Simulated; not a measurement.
Property card for two-dimensional BaTe

BaTe:
```xyz
4
Lattice="5.8453 0.0000 0.0000 -2.9227 5.0622 0.0000 0.0000 0.0000 33.0000" Properties=species:S:1:pos:R:3 pbc="T T F"
Ba     0.0000     3.3748    14.8484
Te     2.9227     1.6874    14.7279
Te     0.0000     3.3748    18.2721
Ba     2.9227     1.6874    18.1516
```
Free-standing layer in the xy plane with vacuum along z and no interaction between images.

Method: the unnamed program at the r²SCAN+D4 level (PAW). Lattice and atoms are relaxed at this level; other levels are named.

**Structure**

```
Property                                     Value
-------------------------------------  -----------
In-plane lattice                       a = 5.845 Å
Distance between the outermost nuclei       3.54 Å
```

**Electronic structure**

```
Item                                                   Result
-------------------------------------------  ----------------
Band gap                                     3.11 eV (direct)
Valence-band maximum                                     at K
Conduction-band minimum                                  at K
Ionisation potential (Kohn–Sham)                      4.81 eV
Electron affinity (Kohn–Sham)                         1.70 eV
Electron effective mass, in the valley at K           0.63 mₑ
Hole effective mass, in the valley at K                3.0 mₑ
```

Space group P-3m1. The layer was typed in or built on a layer type; whether it exists free-standing was not checked. The r²SCAN+D4 relaxation kept the symmetry of its start; its stability against distortions is not shown here. Scalar-relativistic: spin–orbit coupling is off unless named, which matters more the heavier the elements.

Potentials: the later of the program's two PAW sets.
